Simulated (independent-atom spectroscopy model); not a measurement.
**X-ray reflectivity of MoSe₂ / NiO / SiC**

Calculated: specular X-ray reflectivity by Parratt recursion with Névot-Croce roughness and Henke factors; no beam divergence or background; θ is the grazing angle of incidence, not 2θ. Photon energy 8047.8 eV; layers from the top.

```tsv
layer	density (g/cm³)	thickness (nm)	roughness of its top (nm)
MoSe₂	6.02	16.6	0.58
NiO	6.39	14.7	0.28
SiC	3.21	substrate	0.14
```

(θ (°), log₁₀ R): (0.080, -0.01), (0.110, -0.01), (0.140, -0.02), (0.170, -0.03), (0.200, -0.03), (0.230, -0.04), (0.260, -0.05), (0.290, -0.08), (0.320, -0.14), (0.350, -0.65), (0.380, -0.78), (0.410, -0.91), (0.440, -1.87), (0.470, -1.42), (0.500, -1.55), (0.530, -2.46), (0.560, -2.05), (0.590, -1.75), (0.620, -1.99), (0.650, -2.76), (0.680, -2.59), (0.710, -2.29), (0.740, -2.51), (0.770, -3.35), (0.800, -2.92), (0.830, -2.53), (0.860, -2.61), (0.890, -3.15), (0.920, -3.80), (0.950, -3.09), (0.980, -2.99), (1.010, -3.37), (1.040, -4.27), (1.070, -3.39), (1.100, -3.11), (1.130, -3.25), (1.160, -3.92), (1.190, -4.50), (1.220, -3.64), (1.250, -3.54)

The reflectivity stays below one half from 0.35° on. Away from its ends the grid shows 7 minima deeper than 0.02 in log₁₀ R, and log₁₀ R is -3.5 at 1.25°.
